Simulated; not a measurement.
Input file for the unnamed code:

Unnamed-code input:
```yaml
crystal:
  lattice:
    - [6.15, 0.0, 0.0]
    - [0.0, 6.15, 0.0]
    - [0.0, 0.0, 6.15]
  atoms:
    - { symbol: C, position: [0.586733, 0.75, 0.913267] }
    - { symbol: C, position: [0.586733, 0.913267, 0.75] }
    - { symbol: C, position: [0.75, 0.586733, 0.913267] }
    - { symbol: C, position: [0.75, 0.913267, 0.586733] }
    - { symbol: C, position: [0.913267, 0.586733, 0.75] }
    - { symbol: C, position: [0.913267, 0.75, 0.586733] }
    - { symbol: C, position: [0.086733, 0.25, 0.586733] }
    - { symbol: C, position: [0.086733, 0.413267, 0.75] }
    - { symbol: C, position: [0.25, 0.086733, 0.586733] }
    - { symbol: C, position: [0.25, 0.413267, 0.913267] }
    - { symbol: C, position: [0.413267, 0.086733, 0.75] }
    - { symbol: C, position: [0.413267, 0.25, 0.913267] }
    - { symbol: C, position: [0.086733, 0.586733, 0.25] }
    - { symbol: C, position: [0.086733, 0.75, 0.413267] }
    - { symbol: C, position: [0.25, 0.586733, 0.086733] }
    - { symbol: C, position: [0.25, 0.913267, 0.413267] }
    - { symbol: C, position: [0.413267, 0.75, 0.086733] }
    - { symbol: C, position: [0.413267, 0.913267, 0.25] }
    - { symbol: C, position: [0.586733, 0.086733, 0.25] }
    - { symbol: C, position: [0.586733, 0.25, 0.086733] }
    - { symbol: C, position: [0.75, 0.086733, 0.413267] }
    - { symbol: C, position: [0.75, 0.413267, 0.086733] }
    - { symbol: C, position: [0.913267, 0.25, 0.413267] }
    - { symbol: C, position: [0.913267, 0.413267, 0.25] }
kpoints:
  mp_grid: { grid: [4, 4, 4] }
basis: { xc_grid: 2 }
hamiltonian:
  xc: pbe
  pseudopotentials: { kind: paw }
scf:
  occupations: { method: gaussian, width: 0.05 }
relax:
  f_tol: 0.02
  max_steps: 150
  cell: {}
output: { eigenvalues: true }
```

Output (shortened):

```
Relaxation: its limit of steps is 150 (relax.max_steps)
Pseudopotentials: kind: paw
Pseudopotential: C, paw, valence charge 4
Functional definition: PBE
Crystal: 24 atoms, lattice volume = 232.608 Å³
Basis set: ecut = 420 eV, 4553 PW (Γ), exchange–correlation on 90×90×90 points (8 copies of the dense FFT grid, shifted against one another)
Bands: 72, of which v1, the nominal top of the filled ones, is band 48 counted from 1 (47 counted from 0)
Symmetry: 48 space group operations
Space group: Pn-3m (ITA 224), of the structure as read, at distance tolerance 6.2e-5 Å
k-points: 10 of 64
Initial wavefunctions: pseudopotential atomic-orbital guess
Eigensolver: davidson
Functional: x = pbe(κ = 0.804, μ = 0.2195149727645171), c = pbe(β = 0.06672455060314922)
all-band conjugate gradients solve this SCF's bands
SCF 1 converged in 6 iterations: F = -6016.709733 eV  dr2 = 4.12e-8
relax step   1: F+E_penalty+E_count = -6016.70973271 eV  Δ(F+E_penalty+E_count) = +0.000e0 eV  max|allowed force component| = 6.547e-2 eV/Å  Δτ_max = 0.0000 Å  P = -6.895 GPa  Ω = 232.608 Å³  (6 SCF iters, dr2 threshold 1.00e-7 eV, accepted)
density extrapolation: transplant  |δρ|_rms = 9.246e-2 e/Å³  SAD shift = 1.009e-2 e/Å³
Crystal: 24 atoms, lattice volume = 228.042 Å³
Basis set: ecut = 420 eV, 4457 PW (Γ), exchange–correlation on 90×90×90 points (8 copies of the dense FFT grid, shifted against one another)
Initial density: handed on by an earlier stage of this run
Initial wavefunctions: those handed on with the density
SCF 2 converged in 5 iterations: F = -6016.853755 eV  dr2 = 9.78e-7
relax step   2: F+E_penalty+E_count = -6016.85375464 eV  Δ(F+E_penalty+E_count) = -1.440e-1 eV  max|allowed force component| = 1.307e-3 eV/Å  Δτ_max = 0.0001 Å  P = -2.097 GPa  Ω = 228.042 Å³  energy of the carried Pulay correction = +1.496e-2 eV  (5 SCF …
density extrapolation: transplant  |δρ|_rms = 9.535e-2 e/Å³  SAD shift = 4.484e-3 e/Å³
Crystal: 24 atoms, lattice volume = 226.070 Å³
Basis set: ecut = 420 eV, 4385 PW (Γ), exchange–correlation on 90×90×90 points (8 copies of the dense FFT grid, shifted against one another)
SCF 3 converged in 5 iterations: F = -6016.872911 eV  dr2 = 3.53e-7
relax step   3: F+E_penalty+E_count = -6016.87291056 eV  Δ(F+E_penalty+E_count) = -1.916e-2 eV  max|allowed force component| = 6.395e-3 eV/Å  Δτ_max = 0.0004 Å  P = +0.072 GPa  Ω = 226.070 Å³  energy of the carried Pulay correction = +2.151e-2 eV  (5 SCF …
density extrapolation: transplant  |δρ|_rms = 9.661e-2 e/Å³  SAD shift = 1.483e-4 e/Å³
Crystal: 24 atoms, lattice volume = 226.127 Å³
SCF 4 converged in 4 iterations: F = -6016.872742 eV  dr2 = 1.10e-9
relax step   4: F+E_penalty+E_count = -6016.87274217 eV  Δ(F+E_penalty+E_count) = +1.684e-4 eV  max|allowed force component| = 1.291e-3 eV/Å  Δτ_max = 0.0001 Å  P = +0.003 GPa  Ω = 226.127 Å³  energy of the carried Pulay correction = +2.132e-2 eV  (4 SCF …
Crystal: 24 atoms, lattice volume = 226.127 Å³
Initial wavefunctions: pseudopotential atomic-orbital guess (no wavefunctions were taken with the density)
SCF 5 converged in 4 iterations: F = -6016.855380 eV  dr2 = 2.65e-11
relax step   5: F+E_penalty+E_count = -6016.85538006 eV  Δ(F+E_penalty+E_count) = +1.736e-2 eV  max|allowed force component| = 1.493e-3 eV/Å  Δτ_max = 0.0000 Å  P = -0.126 GPa  Ω = 226.127 Å³  stress off target by 1.26e-1 GPa  SCF on the basis re-selected at …
density extrapolation: transplant  |δρ|_rms = 9.655e-2 e/Å³  SAD shift = 2.652e-4 e/Å³
Crystal: 24 atoms, lattice volume = 226.013 Å³
SCF 6 converged in 4 iterations: F = -6016.855798 eV  dr2 = 6.51e-9
relax step   6: F+E_penalty+E_count = -6016.85579827 eV  Δ(F+E_penalty+E_count) = -4.182e-4 eV  max|allowed force component| = 8.072e-5 eV/Å  Δτ_max = 0.0001 Å  P = -0.001 GPa  Ω = 226.013 Å³  energy of the carried Pulay correction = +3.717e-4 eV  (4 SCF …
Crystal: 24 atoms, lattice volume = 226.013 Å³
SCF 7 converged in 4 iterations: F = -6016.854511 eV  dr2 = 1.18e-10
relax step   7: F+E_penalty+E_count = -6016.85451077 eV  Δ(F+E_penalty+E_count) = +1.288e-3 eV  max|allowed force component| = 1.304e-4 eV/Å  Δτ_max = 0.0000 Å  P = -0.003 GPa  Ω = 226.013 Å³  stress off target by 2.72e-3 GPa  SCF on the basis re-selected at …
SCF converged after 4 iterations
Stability not checked: this state was not tested for a lower state beside it, because too few of the mixer's solves of this state at the end of the SCF gave a …
Free energy (F): -6016.854511 eV
Harris-Foulkes:  -6016.854511 eV  (|F-HF|=2.73e-11)
Internal energy: -6016.854511 eV  (E = F + TS)
E sigma→0 (E₀):  -6016.854511 eV
Fermi energy:    6.275635 eV
--- Per-component energies (eV) ---
  E_band       = -261.620889
  E_kinetic    = 2172.431083
  E_local      = -4195.536301  (includes V_loc(G=0)·N_el)
  E_nonlocal   = 654.223194
  E_hartree    = 1345.832884
  E_xc         = -1149.391208
  E_vxc        = -1423.013154  (∫ρ·V_xc dr)
  E_paw        = -2382.753816  (= ΣΔE_a)
  E_vpaw       = -161.391199  (= ΣTr[D̂ρ^β])
  E_aug_tail   = 0.000187  (compensation charges beyond the density's cutoff)
  E_ewald      = -2461.660533
  E_smearing   =  0.000000  (= −TS)
  E_closure    =  0.000000  (closes the sum)
  Σ components = -6016.854511   (vs F -6016.854511, Δ=0.00e0)
--- Forces (eV/Å), atoms counted from 1 ---
  atom   1  C     -0.00013045     0.00000000     0.00013045
  atom   2  C     -0.00013045     0.00013045     0.00000000
  atom   3  C      0.00000000    -0.00013045     0.00013045
  atom   4  C      0.00000000     0.00013045    -0.00013045
  atom   5  C      0.00013045    -0.00013045     0.00000000
  atom   6  C      0.00013045     0.00000000    -0.00013045
  atom   7  C     -0.00013045     0.00000000    -0.00013045
  atom   8  C     -0.00013045     0.00013045     0.00000000
  atom   9  C      0.00000000    -0.00013045    -0.00013045
  atom  10  C      0.00000000     0.00013045     0.00013045
  atom  11  C      0.00013045    -0.00013045     0.00000000
  atom  12  C      0.00013045     0.00000000     0.00013045
  atom  13  C     -0.00013045    -0.00013045     0.00000000
  atom  14  C     -0.00013045     0.00000000     0.00013045
  atom  15  C      0.00000000    -0.00013045    -0.00013045
  atom  16  C      0.00000000     0.00013045     0.00013045
  atom  17  C      0.00013045     0.00000000    -0.00013045
  atom  18  C      0.00013045     0.00013045     0.00000000
  atom  19  C     -0.00013045    -0.00013045     0.00000000
  atom  20  C     -0.00013045     0.00000000    -0.00013045
  atom  21  C      0.00000000    -0.00013045     0.00013045
  atom  22  C      0.00000000     0.00013045    -0.00013045
  atom  23  C      0.00013045     0.00000000     0.00013045
  atom  24  C      0.00013045     0.00013045     0.00000000
  max |Σ_I F_I| component: 1.90e-17 eV/Å
--- Stress (GPa, compression-positive) ---
       -0.002719       0.000000       0.000000
        0.000000      -0.002719       0.000000
        0.000000       0.000000      -0.002719
  P = ⅓ Tr σ = -0.0027 GPa (-0.027 kbar)
  The stress holds the Pulay correction. Without it, at fixed plane waves, as pw.x and ABINIT print it: P = -0.5299 GPa
  The stress includes an estimate of the error left by incomplete SCF convergence (largest component -0.0001 GPa).
--- Band table (eV; the first three rows and the last of 10) ---
  k-point 0: bands = ["-13.2157", "-11.1317", "-11.1317", "-11.1317", "-11.0876", "-11.0876", "-9.3612", "-9.3612", "-9.3612", "-7.3929", "-7.3929", "-6.4033", "-6.4033", "-6.4033", "-5.9404", "-5.9404", "-5.9404", "-4.1957", "-3.6218", "-2.3854", "-2.3854", …
  k-point 1: bands = ["-13.0740", "-11.9889", "-11.1300", "-11.1300", "-10.9330", "-10.0733", "-9.8227", "-9.3097", "-9.3097", "-7.8988", "-7.0176", "-7.0176", "-6.6922", "-6.4208", "-6.0692", "-5.0478", "-5.0478", "-3.7870", "-3.5464", "-3.2798", "-2.8123", …
  k-point 2: bands = ["-12.6568", "-12.6568", "-11.1284", "-11.1284", "-10.4850", "-10.4850", "-9.2512", "-9.2512", "-8.9522", "-8.9522", "-7.3334", "-7.3334", "-6.2913", "-6.2913", "-5.3317", "-5.3317", "-3.8884", "-3.8884", "-3.8243", "-3.8243", "-2.5708", …
  k-point 9: bands = ["-12.1788", "-12.1788", "-12.1788", "-10.9629", "-10.9629", "-10.9629", "-10.2689", "-8.0527", "-8.0527", "-8.0527", "-6.6339", "-6.6339", "-6.6339", "-6.3568", "-6.3568", "-5.6377", "-5.6377", "-5.6377", "-2.5936", "-2.2122", "-2.2122", …
  band table: 72 of 72 bands, residual norms ≤ 1.0e-3 eV
--- Relaxed structure (5 steps of the walk, 5 accepted, 2 SCFs on fresh bases) ---
  F+E_penalty+E_count = -6016.85451077 eV   max|allowed force component| = 1.304e-4 eV/Å   (the final SCF, on the basis selected at the relaxed cell)
to start a new deck from the relaxed geometry:
  cell:  # Å, volume = 226.0130 Å³
    - [6.091315822130313, 0.0, 0.0]
    - [0.0, 6.091315822130313, 0.0]
    - [0.0, 0.0, 6.091315822130313]
  atoms:
    - { symbol: C, position: [0.5866560074918818, 0.75, 0.913343992508118] }
    - { symbol: C, position: [0.5866560074918818, 0.913343992508118, 0.75] }
    - { symbol: C, position: [0.75, 0.5866560074918818, 0.913343992508118] }
    - { symbol: C, position: [0.75, 0.913343992508118, 0.5866560074918818] }
    - { symbol: C, position: [0.913343992508118, 0.5866560074918818, 0.75] }
    - { symbol: C, position: [0.913343992508118, 0.75, 0.5866560074918818] }
    - { symbol: C, position: [0.086656007491882, 0.24999999999999997, 0.5866560074918818] }
    - { symbol: C, position: [0.086656007491882, 0.41334399250811804, 0.75] }
    - { symbol: C, position: [0.24999999999999997, 0.086656007491882, 0.5866560074918818] }
    - { symbol: C, position: [0.24999999999999997, 0.41334399250811804, 0.913343992508118] }
    - { symbol: C, position: [0.41334399250811804, 0.086656007491882, 0.75] }
    - { symbol: C, position: [0.41334399250811804, 0.24999999999999997, 0.913343992508118] }
    - { symbol: C, position: [0.086656007491882, 0.5866560074918818, 0.24999999999999997] }
    - { symbol: C, position: [0.086656007491882, 0.75, 0.41334399250811804] }
    - { symbol: C, position: [0.24999999999999997, 0.5866560074918818, 0.086656007491882] }
    - { symbol: C, position: [0.24999999999999997, 0.913343992508118, 0.41334399250811804] }
    - { symbol: C, position: [0.41334399250811804, 0.75, 0.086656007491882] }
    - { symbol: C, position: [0.41334399250811804, 0.913343992508118, 0.24999999999999997] }
    - { symbol: C, position: [0.5866560074918818, 0.086656007491882, 0.24999999999999997] }
    - { symbol: C, position: [0.5866560074918818, 0.24999999999999997, 0.086656007491882] }
    - { symbol: C, position: [0.75, 0.086656007491882, 0.41334399250811804] }
    - { symbol: C, position: [0.75, 0.41334399250811804, 0.086656007491882] }
    - { symbol: C, position: [0.913343992508118, 0.24999999999999997, 0.41334399250811804] }
    - { symbol: C, position: [0.913343992508118, 0.41334399250811804, 0.24999999999999997] }
```

Cost: roughly 70 core-seconds on shared cores.

The start of the workflow was typed in or built on a structure type; neither database checked (COD, Materials Project) lists it. It is not the phase usual at ambient conditions (space group No. 194, 227). Symmetry was held in the PBE relaxation; its stability against distortions is not shown here.

Potentials: the later of the program's two PAW sets.

The unnamed code is a plane-wave DFT program.
